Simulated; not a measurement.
**In2O3 as a free-standing sheet: computed properties**

In2O3:
```yaml
crystal:
  lattice:
    - [3.37619, 0.00000, 0.00000]
    - [-1.68810, 2.92387, 0.00000]
    - [0.00000, 0.00000, 36.00000]
  atoms:
    - { symbol: O, position: [0.66667, 0.33333, 0.43311] }
    - { symbol: In, position: [0.00000, 0.00000, 0.45344] }
    - { symbol: O, position: [0.00000, 0.00000, 0.50889] }
    - { symbol: In, position: [0.33333, 0.66667, 0.54594] }
    - { symbol: O, position: [0.66667, 0.33333, 0.56689] }
```
The layer is periodic in x and y and isolated along z.

Method: r²SCAN+D4 in a plane-wave PAW code. Lattice and atoms are relaxed at this level; other levels are named.

**Structure**

| Quantity | Result |
|---|---|
| In-plane lattice | a = 3.376 Å |
| Distance between the outermost nuclei | 4.82 Å |

**Electronic structure**

| Item | Result |
|---|---|
| Band gap | 0.69 eV (indirect) |
| Valence-band maximum | at K |
| Conduction-band minimum | at Γ |
| Ionisation potential (Kohn–Sham) | 8.25 from the upper, 5.78 eV from the lower vacuum level |
| Electron affinity (Kohn–Sham) | 7.56 from the upper, 5.09 eV from the lower vacuum level |
| Electron effective mass, in the valley at Γ | 0.41 mₑ |
| Hole effective mass, in the valley at K | 17 mₑ |
| Hole effective mass with spin–orbit coupling, in the valley at K | 17 mₑ |
| Step of the vacuum level across the layer | 2.47 eV |
| Gap with spin–orbit coupling | 0.69 eV |
| HSE06 gap on the r²SCAN+D4 cell | 1.44 eV |

**Charges**

| Item | Value |
|---|---|
| Bader charges | O -1.27 to -1.22, In +1.80 to +1.94 e |

Space group P3m1 (polar In2Se3 (zinc-blende-like)-type). The layer was typed in or built on a layer type; whether it exists free-standing was not checked. The cell was relaxed with r²SCAN+D4 under the symmetry of its start; whether a distortion lowers the energy is not shown. Spin–orbit coupling is left out wherever it is not named.

Potentials: the later of the program's two PAW sets.
